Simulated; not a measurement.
NbP:
```
CELL_PARAMETERS angstrom
      3.07861     0.00000     0.00000
      0.00000     3.07861     0.00000
      0.00000     0.00000     3.07861
ATOMIC_POSITIONS crystal
  Nb 0.00000 0.00000 0.00000
  P  0.50000 0.50000 0.50000
```

Relaxed with PBEsol. Special points in fractions of this cell's reciprocal vectors: Γ (0.000, 0.000, 0.000); X (0.000, 0.500, 0.000); M (0.500, 0.500, 0.000); R (0.500, 0.500, 0.500).

**Question.** List the band energies nearest the Fermi level at these points for PBEsol in a plane-wave PAW code.

**Answer.** In eV from the Fermi level; about four levels below and three above (degenerate sets whole), none deeper than 8.9 eV; points with the same levels are listed once.

```csv
k,below,above
Γ,-3.46 -3.46,0.12 0.12 0.12
X,-7.78 -2.53 -2.53 -2.20,2.43 3.71 4.73
M,-4.61 -4.61 -2.85 -0.28 -0.28,1.73 2.63 4.01
R,-8.16 -6.78 -6.78 -6.78,3.63 3.63 3.63
```

Space group Pm-3m (CsCl type). A made-up cell: these elements were put on the sites of a structure type; neither database checked (COD, Materials Project) lists it. COD files the formula under space group No. 141, so this cell is another polymorph or a model. Its standing as an ambient phase is unchecked. The PBEsol relaxation kept the symmetry of its start; of distortions, only those at the zone centre were tested. No spin polarisation was allowed. Spin–orbit coupling is left out wherever it is not named.

Potentials: the earlier of the program's two PAW sets. The files were generated under PBE; for other functionals the program regenerates the frozen cores, and for LDA and PBEsol the local potential too.
